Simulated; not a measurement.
Input:

Input:
```yaml
crystal:
  lattice:
    - [5.6227080887, 3.2299116486, 0.0]
    - [-5.6227080887, 3.2299116486, 0.0]
    - [-3.6410689169, 0.0, 6.0497076883]
  atoms:
    - { symbol: Ga, position: [0.8633222848, 0.2694359235, 0.3804304168] }
    - { symbol: Ga, position: [0.7305640765, 0.1366777152, 0.8804304168] }
    - { symbol: Ga, position: [0.5533181907, 0.6415120058, 0.3707803443] }
    - { symbol: Ga, position: [0.3584879942, 0.4466818093, 0.8707803443] }
    - { symbol: S, position: [0.5725159065, 0.2525480347, 0.497449962] }
    - { symbol: S, position: [0.7474519653, 0.4274840935, 0.997449962] }
    - { symbol: S, position: [0.2398722668, 0.5856541407, 0.488186053] }
    - { symbol: S, position: [0.4143458593, 0.7601277332, 0.988186053] }
    - { symbol: S, position: [0.0883076904, 0.0901862346, 0.0141432239] }
    - { symbol: S, position: [0.9098137654, 0.9116923096, 0.5141432239] }
kpoints:
  mp_grid: { grid: [5, 5, 5] }
hamiltonian:
  xc: r2scan
  pseudopotentials: { paw: { folder: ./paw }, kind: paw }
scf:
  occupations: { method: gaussian, width: 0.01 }
relax:
  f_tol: 0.01
  max_steps: 60
  cell: { stress_tol: 0.008 }
output: { eigenvalues: true }
```

Output (shortened):

```
Pseudopotential: Ga, paw, valence charge 13
Pseudopotential: S, paw, valence charge 6
Functional definition: r2SCAN
Crystal: 10 atoms, lattice volume = 219.736 Å³
Basis set: ecut = 500 eV, 5563 PW (Γ), exchange–correlation on 192×192×216 points (64 copies of the dense FFT grid, shifted against one another)
Bands: 54, of which v1, the nominal top of the filled ones, is band 44 counted from 1 (43 counted from 0)
Symmetry: 2 space group operations
Space group: Cc (ITA 9), of the structure as read, at distance tolerance 6.0e-5 Å
k-points: 39 of 125 (time reversal used)
SCF iter   1: F=—  HF=-20604.797871 eV  |F-HF|=—  |Δ(HF+E_count)|=         —  Δρ=5.67e-2  dr2=3.93e0  dr2_τ=9.63e-2  ethr=3.10e-3  ⟨swp⟩=7.2  Hψ=9029  notcnv=0
preconditioner: auto → Resta (q_TF=auto, 2.342 Å⁻¹)
SCF iter   2: F=—  HF=-20604.229600 eV  |F-HF|=—  |Δ(HF+E_count)|=   5.68e-1  Δρ=2.71e-2  dr2=9.95e-1  dr2_τ=7.73e-3  ethr=3.10e-3  ⟨swp⟩=4.0  Hψ=4415  notcnv=0  defer=222
SCF iter   3: F=—  HF=-20604.174125 eV  |F-HF|=—  |Δ(HF+E_count)|=   5.55e-2  Δρ=8.11e-3  dr2=1.01e-1  dr2_τ=1.86e-3  ethr=1.13e-3  ⟨swp⟩=3.0  Hψ=3916  notcnv=0  defer=222
SCF iter   4: F=—  HF=-20604.099154 eV  |F-HF|=—  |Δ(HF+E_count)|=   7.50e-2  Δρ=2.49e-3  dr2=1.29e-2  dr2_τ=3.21e-4  ethr=1.15e-4  ⟨swp⟩=3.0  Hψ=4198  notcnv=0  defer=221
SCF iter   5: F=—  HF=-20604.104706 eV  |F-HF|=—  |Δ(HF+E_count)|=   5.55e-3  Δρ=7.45e-4  dr2=1.55e-3  dr2_τ=1.78e-4  ethr=1.47e-5  ⟨swp⟩=3.8  Hψ=3830  notcnv=0  defer=221
SCF iter   6: F=—  HF=-20604.104803 eV  |F-HF|=—  |Δ(HF+E_count)|=   9.70e-5  Δρ=1.65e-4  dr2=8.37e-5  dr2_τ=1.56e-6  ethr=1.76e-6  ⟨swp⟩=2.1  Hψ=2760  notcnv=0  defer=221
SCF iter   7: F=—  HF=-20604.104790 eV  |F-HF|=—  |Δ(HF+E_count)|=   1.33e-5  Δρ=4.83e-5  dr2=7.18e-6  dr2_τ=3.00e-7  ethr=9.51e-8  ⟨swp⟩=3.0  Hψ=4636  notcnv=0  defer=221
SCF iter   8: F=—  HF=-20604.104791 eV  |F-HF|=—  |Δ(HF+E_count)|=   1.25e-6  Δρ=1.74e-5  dr2=1.04e-6  dr2_τ=9.66e-8  ethr=8.16e-9  ⟨swp⟩=2.0  Hψ=2669  notcnv=0  defer=221
SCF iter   9: F=-20604.104791 eV  HF=-20604.104791 eV  |F-HF|=6.65e-8  |Δ(HF+E_count)|=   6.68e-8  Δρ=5.65e-6  dr2=9.25e-8  dr2_τ=3.56e-9  ethr=1.14e-10  ⟨swp⟩=13.0  Hψ=12844  notcnv=0
SCF 1 converged in 9 iterations: F = -20604.104791 eV  dr2 = 9.25e-8
relax step   1: F+E_penalty+E_count = -20604.10479086 eV  Δ(F+E_penalty+E_count) = +0.000e0 eV  max|allowed force component| = 8.861e-3 eV/Å  Δτ_max = 0.0000 Å  P = -0.018 GPa  Ω = 219.736 Å³  (9 SCF iters, dr2 threshold 1.00e-7 eV, accepted)
Crystal: 10 atoms, lattice volume = 219.710 Å³
Basis set: ecut = 500 eV, 5567 PW (Γ), exchange–correlation on 192×192×216 points (64 copies of the dense FFT grid, shifted against one another)
iter 1 solved again at ethr=1.90e-8 eV; its pass at ethr=3.10e-3 eV (dr2=1.67e-5 eV) is discarded
SCF iter   1: F=—  HF=-20604.104852 eV  |F-HF|=—  |Δ(HF+E_count)|=         —  Δρ=1.39e-4  dr2=1.85e-5  dr2_τ=5.74e-5  ethr=1.90e-8  ⟨swp⟩=3.1  Hψ=10296  notcnv=0
preconditioner: auto → Resta (q_TF=auto, 2.342 Å⁻¹)
SCF iter   2: F=—  HF=-20604.104896 eV  |F-HF|=—  |Δ(HF+E_count)|=   4.46e-5  Δρ=7.59e-5  dr2=5.62e-6  dr2_τ=1.31e-7  ethr=1.90e-8  ⟨swp⟩=2.1  Hψ=3820  notcnv=0
SCF iter   3: F=—  HF=-20604.104848 eV  |F-HF|=—  |Δ(HF+E_count)|=   4.83e-5  Δρ=1.15e-5  dr2=2.72e-7  dr2_τ=1.31e-8  ethr=6.39e-9  ⟨swp⟩=3.0  Hψ=3822  notcnv=0
SCF iter   4: F=—  HF=-20604.104848 eV  |F-HF|=—  |Δ(HF+E_count)|=   1.87e-7  Δρ=5.25e-6  dr2=4.22e-8  dr2_τ=1.21e-9  ethr=3.10e-10  ⟨swp⟩=2.0  Hψ=3822  notcnv=0
SCF iter   5: F=—  HF=-20604.104848 eV  |F-HF|=—  |Δ(HF+E_count)|=   9.04e-9  Δρ=2.28e-6  dr2=9.72e-9  dr2_τ=2.11e-10  ethr=4.79e-11  ⟨swp⟩=2.0  Hψ=3822  notcnv=0
SCF iter   6: F=-20604.104848 eV  HF=-20604.104848 eV  |F-HF|=5.13e-10  |Δ(HF+E_count)|=   6.27e-9  Δρ=6.36e-7  dr2=1.09e-9  dr2_τ=6.48e-11  ethr=4.89e-12  ⟨swp⟩=6.1  Hψ=8737  notcnv=0
SCF 2 converged in 6 iterations: F = -20604.104848 eV  dr2 = 1.09e-9
relax step   2: F+E_penalty+E_count = -20604.10484824 eV  Δ(F+E_penalty+E_count) = -5.739e-5 eV  max|allowed force component| = 5.081e-3 eV/Å  Δτ_max = 0.0016 Å  P = -0.003 GPa  Ω = 219.710 Å³  energy of the carried Pulay correction = +6.046e-6 eV  (6 SCF …
Crystal: 10 atoms, lattice volume = 219.710 Å³
iter 1 solved again at ethr=2.14e-6 eV; its pass at ethr=3.10e-3 eV (dr2=1.88e-3 eV) is discarded
SCF iter   1: F=—  HF=-20604.104896 eV  |F-HF|=—  |Δ(HF+E_count)|=         —  Δρ=5.71e-6  dr2=2.07e-8  dr2_τ=1.45e-9  ethr=2.14e-6  ⟨swp⟩=4.3  Hψ=15792  notcnv=0
preconditioner: auto → Resta (q_TF=auto, 2.342 Å⁻¹)
SCF iter   2: F=—  HF=-20604.104846 eV  |F-HF|=—  |Δ(HF+E_count)|=   4.97e-5  Δρ=3.02e-6  dr2=7.50e-9  dr2_τ=4.80e-9  ethr=2.35e-11  ⟨swp⟩=4.0  Hψ=6161  notcnv=0
SCF iter   3: F=—  HF=-20604.104846 eV  |F-HF|=—  |Δ(HF+E_count)|=   2.35e-8  Δρ=2.21e-6  dr2=3.08e-9  dr2_τ=2.55e-9  ethr=8.52e-12  ⟨swp⟩=2.0  Hψ=3758  notcnv=0
SCF iter   4: F=—  HF=-20604.104846 eV  |F-HF|=—  |Δ(HF+E_count)|=   3.65e-8  Δρ=6.12e-7  dr2=2.89e-10  dr2_τ=1.50e-10  ethr=3.50e-12  ⟨swp⟩=2.0  Hψ=2759  notcnv=0
SCF iter   5: F=—  HF=-20604.104846 eV  |F-HF|=—  |Δ(HF+E_count)|=   2.26e-9  Δρ=1.30e-7  dr2=3.51e-11  dr2_τ=2.03e-12  ethr=1.00e-12  ⟨swp⟩=2.1  Hψ=3702  notcnv=0
SCF iter   6: F=—  HF=-20604.104846 eV  |F-HF|=—  |Δ(HF+E_count)|=  1.46e-11  Δρ=7.12e-8  dr2=1.14e-11  dr2_τ=1.01e-12  ethr=1.00e-12  ⟨swp⟩=1.0  Hψ=2106  notcnv=0
SCF iter   7: F=-20604.104846 eV  HF=-20604.104846 eV  |F-HF|=0.00e0  |Δ(HF+E_count)|=  7.28e-12  Δρ=3.47e-8  dr2=2.35e-12  dr2_τ=8.90e-14  ethr=1.00e-12  ⟨swp⟩=5.0  Hψ=9253  notcnv=0
SCF 3 converged in 7 iterations: F = -20604.104846 eV  dr2 = 2.35e-12
relax step   3: F+E_penalty+E_count = -20604.10484615 eV  Δ(F+E_penalty+E_count) = +2.091e-6 eV  max|allowed force component| = 5.081e-3 eV/Å  Δτ_max = 0.0000 Å  P = -0.003 GPa  Ω = 219.710 Å³  stress off target by 6.47e-3 GPa  SCF on the basis re-selected at …
basis re-selected at this cell: Δ(F+E_penalty+E_count) = +2.091e-6 eV, ΔP =  0.000 GPa vs the last step
the relaxation is at rest under the 2 symmetry operations that the run kept from its start: a minimum is not shown …
SCF converged after 7 iterations
Free energy (F): -20604.104846 eV
Harris-Foulkes:  -20604.104846 eV  (|F-HF|=0.00e0)
Internal energy: -20604.104846 eV  (E = F + TS)
E sigma→0 (E₀):  -20604.104846 eV
Fermi energy:    6.278542 eV
--- Per-component energies (eV) ---
  E_band       = -427.885095
  E_kinetic    = 1073.707481
  E_local      = -8168.192815  (includes V_loc(G=0)·N_el)
  E_nonlocal   = -151.730539
  E_hartree    = 4654.402297
  E_xc         = -730.345884
  E_vxc        = -759.907705  (∫ρ·V_xc dr)
  E_paw        = -11739.579435  (= ΣΔE_a)
  E_vpaw       = -1768.044851  (= ΣTr[D̂ρ^β])
  E_aug_tail   = 0.000135  (compensation charges beyond the density's cutoff)
  E_vtau       = 37.478598  (kinetic-family band-sum trace: ∫τ·v_τ [+ j·A + Jᵃ·Aᵃ] dr)
  E_ewald      = -5539.095224
  E_core_change = -3.270862  (= ΣΔE_core)
  E_smearing   =  0.000000  (= −TS)
  E_closure    =  0.000000  (closes the sum)
  Σ components = -20604.104846   (vs F -20604.104846, Δ=0.00e0)
  [band-id]    e_kinetic+e_local+e_nonlocal+2·e_hartree+e_vxc+e_vpaw+e_augmentation_tail+e_vtau = -427.885101   (vs E_band -427.885095, Δ=-6.61e-6)
--- Forces (eV/Å), atoms counted from 1 ---
  atom   1  Ga    -0.00508112     0.00014388    -0.00168545
  atom   2  Ga    -0.00508112    -0.00014388    -0.00168545
  atom   3  Ga     0.00186655     0.00057030    -0.00186142
  atom   4  Ga     0.00186655    -0.00057030    -0.00186142
  atom   5  S      0.00341960     0.00422659     0.00207675
  atom   6  S      0.00341960    -0.00422659     0.00207675
  atom   7  S      0.00115009    -0.00115920     0.00129434
  atom   8  S      0.00115009     0.00115920     0.00129434
  atom   9  S     -0.00135641     0.00106908     0.00018853
  atom  10  S     -0.00135641    -0.00106908     0.00018853
  max |Σ_I F_I| component: 2.55e-5 eV/Å
--- Stress (GPa, compression-positive) ---
       -0.003717       0.000000       0.001478
        0.000000      -0.006466       0.000000
        0.001478       0.000000       0.000104
  P = ⅓ Tr σ = -0.0034 GPa (-0.034 kbar)
--- Band table (eV; the first three rows and the last of 39) ---
  k-point 0: bands = ["-10.3642", "-10.3368", "-10.3324", "-10.2881", "-10.2311", "-10.0541", "-10.0497", "-10.0419", "-10.0265", "-10.0247", "-10.0065", "-9.9879", "-9.9481", "-9.9367", "-9.9341", "-9.9321", "-9.9308", "-9.9246", "-9.9185", "-9.9151", …
  k-point 1: bands = ["-10.3571", "-10.3391", "-10.3320", "-10.2913", "-10.2263", "-10.0959", "-10.0529", "-10.0412", "-10.0291", "-10.0263", "-10.0031", "-9.9890", "-9.9486", "-9.9397", "-9.9336", "-9.9318", "-9.9277", "-9.9248", "-9.9192", "-9.9135", …
  k-point 2: bands = ["-10.3469", "-10.3432", "-10.3222", "-10.3028", "-10.2079", "-10.1649", "-10.0490", "-10.0428", "-10.0319", "-10.0294", "-9.9973", "-9.9922", "-9.9480", "-9.9447", "-9.9304", "-9.9297", "-9.9267", "-9.9267", "-9.9167", "-9.9131", …
  k-point 38: bands = ["-10.3638", "-10.3286", "-10.3212", "-10.2889", "-10.2336", "-10.1741", "-10.0401", "-10.0323", "-10.0247", "-10.0199", "-10.0063", "-9.9910", "-9.9501", "-9.9449", "-9.9424", "-9.9328", "-9.9271", "-9.9208", "-9.9130", "-9.9130", …
--- Relaxed structure (2 steps of the walk, 2 accepted, 1 SCFs on fresh bases) ---
  F+E_penalty+E_count = -20604.10484615 eV   max|allowed force component| = 5.081e-3 eV/Å   (the final SCF, on the basis selected at the relaxed cell)
  cell:  # Å, volume = 219.7099 Å³
    - [5.625845280679579, 3.229389590609278, -0.0004986300161719102]
    - [-5.625845280679579, 3.229389590609278, 0.0004986300161719102]
    - [-3.643636949566442, 0.0, 6.046926049606878]
  atoms:
    - { symbol: Ga, position: [0.8633079807534481, 0.2693996726217549, 0.380522324897977] }
    - { symbol: Ga, position: [0.7306003273782449, 0.13669201924655178, 0.8805223248979771] }
    - { symbol: Ga, position: [0.553399409975529, 0.6415817011425321, 0.37074384246843006] }
    - { symbol: Ga, position: [0.3584182988574677, 0.44660059002447083, 0.87074384246843] }
    - { symbol: S, position: [0.5727566960489101, 0.2527828795240313, 0.49738838911252037] }
    - { symbol: S, position: [0.7472171204759686, 0.42724330395108984, 0.9973883891125205] }
    - { symbol: S, position: [0.23996604305442473, 0.5857911310215114, 0.4879777842677605] }
    - { symbol: S, position: [0.41420886897848835, 0.7600339569455752, 0.9879777842677604] }
    - { symbol: S, position: [0.08828948410831527, 0.09016422973079719, 0.014357659253311946] }
    - { symbol: S, position: [0.9098357702692027, 0.9117105158916847, 0.514357659253312] }
```

Cost: about 6 core-minutes (a rough figure) on shared cores.

The first step of the workflow began from a Materials Project structure, measured or hypothetical; the Crystallography Open Database files this formula in space group No. 9, but the cells were not matched. Whether it is the stable phase at ambient conditions was not checked. The cell was relaxed with r²SCAN under the symmetry of its start; whether a distortion lowers the energy is not shown. Spin–orbit coupling is left out wherever it is not named.

Potentials: the earlier of the program's two PAW sets. The files were generated under PBE; for other functionals the program regenerates the frozen cores, and for LDA and PBEsol the local potential too.

The program is a plane-wave DFT code.
